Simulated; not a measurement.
LiBeSb:
Space group P6₃mc (No. 186); a = b = 4.161 Å, c = 6.771 Å, α = β = 90.00°, γ = 120.00°

| atom | site | symmetry | x | y | z |
|---|---|---|---|---|---|
| Li | 2a | 3m. | 0.0000 | 0.0000 | 0.1546 |
| Be | 2b | 3m. | 0.3333 | 0.6667 | 0.0060 |
| Sb | 2b | 3m. | 0.3333 | 0.6667 | 0.3894 |

This is the r²SCAN-relaxed structure.

Task: All from DFT-r²SCAN with PAW potentials, unless another level is named. Give the gap with spin–orbit coupling.

Result: 0.94 eV.

Task: Predict the formation energy from the elements (no fitted shifts).

Result: -0.33 eV/atom.

Task: Give the weight of the conduction-edge state by species (Voronoi cells).

Result: Be 42 %, Li 33 %, Sb 26 %.

Task: Next, the conduction-band minimum?

Result: at M (3 equivalent valleys).

Space group P6_3mc. The first step of the workflow began from a Materials Project structure, measured or hypothetical; the Crystallography Open Database files this formula in space group No. 186, but the cells were not matched. Whether it is the stable phase at ambient conditions was not checked. The cell was relaxed with r²SCAN under the symmetry of its start; of distortions, only those at the zone centre were tested. The references are the lowest solids computed at this level, not always the standard phases. Spin–orbit coupling is left out wherever it is not named.

Potentials: the later of the program's two PAW sets.
